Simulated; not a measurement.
Bi₂Se₃ in space group R-3m (No. 166; Bi on 6c, Se on 3a, Se on 6c) under volume change, r²SCAN+D4 (plane waves, PAW), shape and atoms relaxed at each volume.

| V (Å³/atom) | E − E(relaxed) (meV/atom) | P (GPa) | gap on the k-mesh (eV) |
|---|---|---|---|
| 26.656 | 29.9 | 4.26 | 0.36 |
| 27.535 | [?] | [?] | [?] |
| 28.414 | [?] | [?] | [?] |
| 29.293 | 0.0 | 0.00 | 0.68 |
| 30.171 | 1.9 | -0.66 | 0.81 |
| 31.050 | 6.6 | -1.00 | 0.96 |
| 31.929 | 12.3 | -1.08 | 1.06 |

Question: Fill in the missing entries.

Answer: 
- 28.414, E − E(relaxed) (meV/atom): 2.6
- 28.414, P (GPa): 1.01
- 28.414, gap on the k-mesh (eV): 0.55
- 27.535, E − E(relaxed) (meV/atom): 11.8
- 27.535, P (GPa): 2.43
- 27.535, gap on the k-mesh (eV): 0.45

Question: What does a third-order Birch–Murnaghan fit give for V₀, B₀ and B′?

Answer: V₀ = 29.31 Å³/atom, B₀ = 25.6 GPa, B′ = 13.4.

Question: How does the gap respond to pressure near equilibrium?

Answer: dE_g/d ln V ≈ 4.1 eV, so dE_g/dP = −(dE_g/d ln V)/B₀ ≈ -160 meV/GPa (for the gap sampled on this mesh, without spin–orbit coupling). In Bi₂Se₃ spin–orbit coupling inverts the band edges at Γ, so neither this gap nor its trend with pressure carries over to the real material.

The r²SCAN+D4 relaxation kept the symmetry of its start. Scalar-relativistic: spin–orbit coupling is off unless named, which matters more the heavier the elements.

Potentials: the earlier of the program's two PAW sets. The files were generated under PBE; for other functionals the program regenerates the frozen cores, and for LDA and PBEsol the local potential too.
